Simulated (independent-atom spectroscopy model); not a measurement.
## Na₅WO₅: electron backscattering and penetration

Material: Na₅WO₅, density 4.054 g/cm³ (from a DFT-relaxed cell). Monte Carlo simulation with 6000 electron tracks, free-atom Dirac elastic cross sections and the Joy-Luo stopping power; no straggling, secondaries or channelling.

Input settings:

```yaml
task: "sem"
elements: ["Na", "W", "O"]
counts: [5, 1, 5]
density: 4.054   # g/cm^3
beam_energy: [2, 20, 50]   # keV
tilt: 0   # deg
```

Beam tilt 0° from the normal.

```tsv
beam (keV)	backscatter coefficient	mean exit energy / beam energy	depth holding 99 % of tracks (nm)	median deposition depth (nm)	radius holding 90 % of exits (nm)
2	0.25	0.67	63	21	29
20	0.29	0.70	2300	730	1200
50	0.32	0.70	10000	3200	5700
```

Run: 1.8 s of CPU time on 1 thread of Intel(R) Xeon(R) Processor @ 2.60GHz (shared host), peak memory 0.87 GiB.
